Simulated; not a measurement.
Method: PBE, scalar-relativistic; no spin polarisation; PAW, 600 eV, 8×8×8 k-mesh, Gaussian smearing of 0.05 eV. The datasets are the program's generated set soft_2.

A compound XSb has these computed properties.

| Property | Result |
| --- | --- |
| Space group | F-43m (No. 216) |
| Conventional cell | a = 7.527 Å, b = 7.527 Å, c = 7.527 Å, α = 90.00°, β = 90.00°, γ = 90.00° |
| Volume | 53.31 Å³/atom |
| Band gap | 1.36 eV |
| Smallest direct gap | 1.36 eV |
| Bader charges | X 1.66; Sb -1.66 e |
| f electrons (orthogonalised atomic orbitals) | X 0.30 |
| Formation energy from the elements (0 K, uncorrected) | -0.73 eV/atom |
| Bulk modulus (Birch–Murnaghan) | 30 GPa |
| Pressure derivative B0′ | 4.0 |
| Shear modulus (Hill) | 2.5 GPa |
| Young's modulus | 7.2 GPa |
| Poisson's ratio | 0.46 |
| Elastically stable | barely (least eigenvalue 2.3 GPa), so the shear moduli are uncertain |

Sites: X on 4a, Sb on 4d.

Task: Which element is X?
A. Fr
B. Ra
C. Ac
D. Th

Result: C. X is Ac, so the compound is AcSb.

The cell came from substitution into a structure type; whether the compound takes it is for experiment to say.

Kohn–Sham gaps of semilocal functionals lie under measured ones, often by a third or more. No spin–orbit coupling, a notable omission for heavy elements.

Wall time of the runs with 2 atoms in the input, where recorded: PBE single point (8 runs), 6.9 to 49 s each; PBE elastic-constant run, 3.1 min. They ran on 2 threads (processor not recorded). The times give a sense of scale, and aren't a controlled comparison. The program was a development build.
